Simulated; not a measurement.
Consider the following.

La (fcc (Cu type), Fm-3m), a = b = c = 5.2779 Å, α = β = γ = 90.00°; the cell used has 1 atom.

This is the r²SCAN-relaxed structure.

Question: All from r²SCAN (plane waves, PAW), unless another level is named. Predict the density of states at the Fermi level.

Answer: 2.0 states/eV per atom (mean over ±0.08 eV).

Question: Next, the gap with spin–orbit coupling?

Answer: none (metallic).

This is a known high-temperature phase of the composition, computed here at zero pressure and temperature. The r²SCAN relaxation kept the symmetry of its start; its stability against distortions is not shown here. Scalar-relativistic: spin–orbit coupling is off unless named, which matters more the heavier the elements.

Potentials: the later of the program's two PAW sets.
